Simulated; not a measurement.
# What settings do to one calculation: K started on a Cd site next to a Se vacancy in wurtzite CdSe, 15 atoms, charge +2

unnamed code (PAW, plane waves), atoms fixed. The base input:

```yaml
crystal:
  lattice:
    - [8.604449, 0.000000, 0.000000]
    - [0.000000, 7.451671, 0.000000]
    - [0.000000, 0.000000, 7.020768]
  atoms:
    - { symbol: Cd, position: [0.001867, 0.342801, 0.998491] }
    - { symbol: Cd, position: [0.492684, 0.323288, 0.997608], spin: 0.429 }
    - { symbol: Cd, position: [0.250096, 0.835055, 0.995798] }
    - { symbol: Cd, position: [0.750474, 0.826102, 0.995873] }
    - { symbol: Cd, position: [0.245122, 0.162142, 0.513081], spin: 0.429 }
    - { symbol: Cd, position: [0.995474, 0.657376, 0.503043] }
    - { symbol: Cd, position: [0.743214, 0.164449, 0.509388], spin: 0.429 }
    - { symbol: K, position: [0.513761, 0.666813, 0.497048], spin: 0.429 }
    - { symbol: Se, position: [0.000730, 0.324137, 0.383398] }
    - { symbol: Se, position: [0.244923, 0.832001, 0.374157], spin: 0.429 }
    - { symbol: Se, position: [0.745619, 0.838091, 0.384979], spin: 0.429 }
    - { symbol: Se, position: [0.244801, 0.161721, 0.872508] }
    - { symbol: Se, position: [0.002142, 0.673142, 0.882878] }
    - { symbol: Se, position: [0.744023, 0.169629, 0.872801] }
    - { symbol: Se, position: [0.504633, 0.669811, 0.871815], spin: 0.429 }
  symmetry: { detect: false }
kpoints:
  mp_grid: { grid: [1, 1, 1], shift: [0.25, 0.25, 0.25] }
hamiltonian:
  xc: pbesol
total_charge: 2
magnetization:
  spin_polarized: true
scf:
  occupations: { method: fermi_dirac, width: 0.01 }
output:
  forces: true
  eigenvalues: true
  populations: true
  charged_corrections: { epsilon: 9.5 }
  write_density: true
  write_potential: true
  elf: true
  volumetric_format: npy
```

Command:

```sh
dft run in.yaml --threads 2 --pin off --max-ram 30400MiB --runs-dir r --events-out ev --progress --plain
```

It converged in 16 iterations and 20 s of wall time on 2 threads of an EPYC 7R13 processor, on a host shared with other runs; peak host memory 1.2 GiB; largest force component 2.57 eV/Å. The cutoff was the default, 420 eV. The base isn't a converged reference: it has few k points, and its atoms are unrelaxed. Each run below changes the keys shown and caps the iterations.

| run | changed | ending | iterations | free energy less the base (meV per atom) | rms change of forces (eV/Å) | change of pressure (GPa) | wall time (s, shared host) |
| --- | --- | --- | --- | --- | --- | --- | --- |
| 1 | dr2_threshold 0.01, max_iter 90 | converged | 11 | 0.0 | 0.001 | – | 44 CPU |
| 2 | width 2.0 eV, max_iter 50 | converged | 19 | -2614.1 | 1.057 | – | 55 CPU |
| 3 | dr2_threshold 1e-12, max_iter 90 | converged | 22 | 0.0 | 0.000 | – | 20 CPU |
| 4 | mixing beta 1.0, max_iter 50 | converged | 15 | 0.0 | 0.000 | – | 16 CPU |
| 5 | xc pbe, max_iter 90 | converged | 16 | other zero | 0.110 | – | 16 CPU |
| 6 | xc lda, max_iter 50, k points a 2×2×2 mesh centred on Γ | converged | 31 | other zero | 0.121 | – | 7.9 GPU |
| 7 | mixing algorithm msr1, max_iter 80 | converged | 16 | 0.0 | 0.000 | – | 20 CPU |
| 8 | initial_magnetization 8, max_iter 14, total_charge 0 | converged | 14 | other zero | 0.456 | – | 16 CPU |
| 9 | xc lda, n_extra_bands 0, max_iter 60 | refused | – | – | – | – | – |
| 10 | mixing beta 0.2, mixing algorithm broyden, max_iter 90 | converged | 24 | 0.0 | 0.000 | – | 21 CPU |

«Other zero»: another functional, charge or dispersion term moves the zero of energy, so the difference says nothing of accuracy.

Q: Which changes leave the result alone, and which of the same physical model moves the forces most?

A: The forces move by under 0.002 eV/Å in runs 1, 3, 4, 7, 10. Run 2 (width 2.0 eV, max_iter 50) moves them most among the runs with the same functional, charge and dispersion term, by 1.057 eV/Å.

Q: Why did some runs give no result?

A: - run 9: inconsistent input (scf.n_extra_bands): n_bands = 130 cannot host the net starting moment |Σ_I m_I| = 3.0030 μB: with N_el = 259 the majority spin channel must hold (N_el + |M|)/2 = 131.0015 electrons at no more than one per band — at least 132 bands (130 …
